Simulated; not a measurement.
A run that asked for the observables at the nuclei.

```yaml
crystal:
  lattice:
    - [-5.04, 5.04, 5.04]
    - [5.04, -5.04, 5.04]
    - [5.04, 5.04, -5.04]
  atoms:
    - { symbol: Bi, position: [0.2, 0.34, 0.5] }
    - { symbol: Bi, position: [0.84, 0.7, 0.5] }
    - { symbol: Bi, position: [0.8, 0.3, 0.14] }
    - { symbol: Bi, position: [0.16, 0.66, 0.86] }
    - { symbol: Bi, position: [0.5, 0.2, 0.34] }
    - { symbol: Bi, position: [0.5, 0.84, 0.7] }
    - { symbol: Bi, position: [0.14, 0.8, 0.3] }
    - { symbol: Bi, position: [0.86, 0.16, 0.66] }
    - { symbol: Bi, position: [0.34, 0.5, 0.2] }
    - { symbol: Bi, position: [0.7, 0.5, 0.84] }
    - { symbol: Bi, position: [0.3, 0.14, 0.8] }
    - { symbol: Bi, position: [0.66, 0.86, 0.16] }
    - { symbol: P, position: [0.29, 0.57, 0.44] }
    - { symbol: O, position: [0.13, 0.85, 0.56] }
    - { symbol: O, position: [0.71, 0.15, 0.28] }
    - { symbol: O, position: [0.87, 0.43, 0.72] }
    - { symbol: O, position: [0.44, 0.29, 0.57] }
    - { symbol: O, position: [0.56, 0.13, 0.85] }
    - { symbol: O, position: [0.28, 0.71, 0.15] }
    - { symbol: O, position: [0.72, 0.87, 0.43] }
    - { symbol: O, position: [0.57, 0.44, 0.29] }
    - { symbol: O, position: [0.85, 0.56, 0.13] }
    - { symbol: O, position: [0.15, 0.28, 0.71] }
    - { symbol: O, position: [0.43, 0.72, 0.87] }
    - { symbol: O, position: [0.0, 0.19, 0.19] }
    - { symbol: O, position: [0.0, 0.81, 0.81] }
    - { symbol: O, position: [0.19, 0.0, 0.19] }
    - { symbol: O, position: [0.81, 0.0, 0.81] }
    - { symbol: O, position: [0.19, 0.19, 0.0] }
    - { symbol: O, position: [0.81, 0.81, 0.0] }
total_charge: -1
kpoints:
  mp_grid: { grid: [3, 3, 3] }
scf:
  occupations: { method: fermi_dirac, width: 0.01 }
hamiltonian:
  xc: pbe
  pseudopotentials: { kind: paw }
output:
  forces: true
  stress: true
  populations: true
  efg:
    quadrupole_moments_barn: { Bi: -0.516, O: -0.02558 }
    contact_densities: true
relax:
  f_tol: 0.03
  max_steps: 40
```

```sh
dft run input.yaml --threads 4 --pin off --max-ram 8192MiB --backend cpu --events-out ev --progress --plain --runs-dir out
```

```
SCF iter   1: F=—  HF=-159118.487290 eV  |F-HF|=—  |Δ(HF+E_count)|=         —  Δρ=9.60e-3  dr2=4.77e-1  ethr=1.77e-3  ⟨swp⟩=8.0  Hψ=10874  notcnv=0  defer=14
preconditioner: auto → Resta (q_TF=auto, 2.479 Å⁻¹)  ε∞=3.7  [insulator: Δε(μ)=0.294 eV  Ē_g=17.090 eV  σ=0.010 eV  W_gap=1.00  n_scr=134 (ndim 8)  ℏωp=27.8 eV  f_vac=0.035  D(μ)=0.00/eV (n_scr^D=0)  ε∞_Penn≈3.7]
SCF iter   2: F=—  HF=-159118.382834 eV  |F-HF|=—  |Δ(HF+E_count)|=   1.04e-1  Δρ=5.97e-3  dr2=1.82e-1  ethr=1.66e-4  ⟨swp⟩=3.4  Hψ=5232  notcnv=0  defer=338
SCF iter   3: F=—  HF=-159118.369353 eV  |F-HF|=—  |Δ(HF+E_count)|=   1.35e-2  Δρ=4.85e-3  dr2=1.68e-1  ethr=6.33e-5  ⟨swp⟩=3.1  Hψ=3277  notcnv=0  defer=338
...
SCF iter   8: F=—  HF=-159135.922234 eV  |F-HF|=—  |Δ(HF+E_count)|=   4.42e-6  Δρ=2.19e-5  dr2=2.44e-6  ethr=1.22e-9  ⟨swp⟩=2.4  Hψ=3291  notcnv=0  defer=334
SCF iter   9: F=—  HF=-159135.922234 eV  |F-HF|=—  |Δ(HF+E_count)|=   2.75e-8  Δρ=4.85e-6  dr2=1.14e-7  ethr=8.47e-10  ⟨swp⟩=2.1  Hψ=3089  notcnv=0  defer=334
SCF iter  10: F=-159135.922234 eV  HF=-159135.922234 eV  |F-HF|=2.97e-9  |Δ(HF+E_count)|=   1.23e-7  Δρ=2.98e-6  dr2=4.23e-8  ethr=3.47e-11  ⟨swp⟩=4.6  Hψ=7643  notcnv=0
SCF 40 converged in 10 iterations: F = -159135.922234 eV  dr2 = 4.23e-8
  greatest PAW one-centre occupation: 0.991 electrons in one spin orbital (limit 2), on the Bi atom at site 11 (counted from 0), in its partial waves of l = 2
relax step  40: F+E_penalty+E_count = -159135.92223417 eV  Δ(F+E_penalty+E_count) = -5.450e-2 eV  max|allowed force component| = 2.094e-1 eV/Å  Δτ_max = 0.1949 Å  (10 SCF iters, accepted)
```

Q: How does the run end?

A: The run did not converge. The program says:

```
Error: geometry relaxation did not converge after 40 steps: max|allowed force component| = 2.09e-1 eV/Å (threshold 3.0e-2). Raise `relax.max_steps` over both its present limit and 40, loosen `relax.f_tol`, or start from a geometry closer to equilibrium. Where this run's directory can be resumed (`checkpoint.write`), a resume goes on for up to `relax.max_steps` more
```

Run time: the run behind this (30 atoms in its input) lasted 25 min of wall time on 4 threads of Intel Xeon Platinum 8175M (Skylake/Cascade Lake). The host was shared, and the program was a development build.
